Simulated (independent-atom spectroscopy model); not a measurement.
**X-ray reflectivity of Au / Si**

Model calculation of the specular X-ray reflectivity by Parratt recursion with Névot-Croce roughness and Henke factors; no beam divergence or background; θ is the grazing angle of incidence, not 2θ. Photon energy 8047.8 eV; layers from the top.

```tsv
layer	density (g/cm³)	thickness (nm)	roughness of its top (nm)
Au	18.38	15	0.27
Si	2.33	substrate	0.66
```

(θ (°), log₁₀ R): (0.100, -0.02), (0.150, -0.03), (0.200, -0.04), (0.250, -0.05), (0.300, -0.06), (0.350, -0.08), (0.400, -0.10), (0.450, -0.13), (0.500, -0.20), (0.550, -0.38), (0.600, -0.97), (0.650, -1.08), (0.700, -1.04), (0.750, -1.45), (0.800, -2.13), (0.850, -1.79), (0.900, -1.64), (0.950, -1.83), (1.000, -2.34), (1.050, -2.70), (1.100, -2.31), (1.150, -2.19), (1.200, -2.34), (1.250, -2.75), (1.300, -3.13), (1.350, -2.86), (1.400, -2.68), (1.450, -2.74), (1.500, -3.00), (1.550, -3.37), (1.600, -3.37), (1.650, -3.16), (1.700, -3.12), (1.750, -3.25), (1.800, -3.52), (1.850, -3.71), (1.900, -3.62), (1.950, -3.52), (2.000, -3.54), (2.050, -3.70), (2.100, -3.90), (2.150, -3.97), (2.200, -3.90), (2.250, -3.87), (2.300, -3.94), (2.350, -4.07), (2.400, -4.20), (2.450, -4.23), (2.500, -4.21), (2.550, -4.22), (2.600, -4.29), (2.650, -4.39), (2.700, -4.48), (2.750, -4.50), (2.800, -4.51), (2.850, -4.54), (2.900, -4.61), (2.950, -4.69), (3.000, -4.75), (3.050, -4.78)

The reflectivity stays below one half from 0.55° on. Away from its ends the grid shows 8 minima deeper than 0.02 in log₁₀ R, and log₁₀ R is -4.8 at 3.05°.
